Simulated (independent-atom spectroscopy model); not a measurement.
## X-ray reflectivity of C / Si

Model calculation of the specular X-ray reflectivity by Parratt recursion with Névot-Croce roughness and Henke factors; no beam divergence or background; θ is the grazing angle of incidence, not 2θ. Photon energy 10000 eV; layers from the top.

```csv
layer,density (g/cm³),thickness (nm),roughness of its top (nm)
C,1.97,7.08,0.2
Si,2.33,substrate,0.14
```

```
θ (°)  log₁₀ R
  0.1     0.00
 0.15    -0.01
  0.2    -0.98
 0.25    -1.85
  0.3    -2.35
 0.35    -2.59
  0.4    -2.71
 0.45    -2.82
  0.5    -2.95
 0.55    -3.12
  0.6    -3.33
 0.65    -3.56
  0.7    -3.81
 0.75    -4.04
  0.8    -4.16
 0.85    -4.18
  0.9    -4.17
 0.95    -4.18
    1    -4.23
 1.05    -4.32
  1.1    -4.46
 1.15    -4.64
  1.2    -4.83
 1.25    -5.00
  1.3    -5.07
 1.35    -5.05
  1.4    -5.00
 1.45    -4.98
  1.5    -5.00
 1.55    -5.07
  1.6    -5.19
 1.65    -5.35
  1.7    -5.53
 1.75    -5.68
  1.8    -5.73
 1.85    -5.69
  1.9    -5.62
 1.95    -5.58
    2    -5.59
 2.05    -5.65
```

The reflectivity stays below one half from 0.2° on. Away from its ends the grid shows 2 minima deeper than 0.02 in log₁₀ R, and log₁₀ R is -5.7 at 2.05°.
